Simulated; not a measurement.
CdTe:
```yaml
crystal:
  lattice:
    - [0.00000, 2.96508, 2.96508]
    - [2.96508, 0.00000, 2.96508]
    - [2.96508, 2.96508, 0.00000]
  atoms:
    - { symbol: Cd, position: [0.00000, 0.00000, 0.00000] }
    - { symbol: Te, position: [0.50000, 0.50000, 0.50000] }
```

Relaxed with LDA.

Problem. Decompose the optical modes at the zone centre into irreducible representations, and say which are infrared and Raman allowed.

Solution. Point group m-3m: Γ_opt = T1u. Infrared: T1u. Raman: none.

Problem. Assign frequencies (DFPT, LDA in a plane-wave PAW code).

Solution. T1u 92 cm⁻¹.

Space group Fm-3m (rock salt). This is a known high-pressure phase of the composition, computed here at zero pressure and temperature. The LDA relaxation kept the symmetry of its start; of distortions, only those at the zone centre were tested. As this level gives no gap, phonon frequencies hold no LO–TO term and depend on the k-mesh and smearing (Fermi–Dirac, 0.1 eV here). Spin–orbit coupling is left out wherever it is not named.

Potentials: the earlier of the program's two PAW sets. The files were generated under PBE; for other functionals the program regenerates the frozen cores, and for LDA and PBEsol the local potential too.
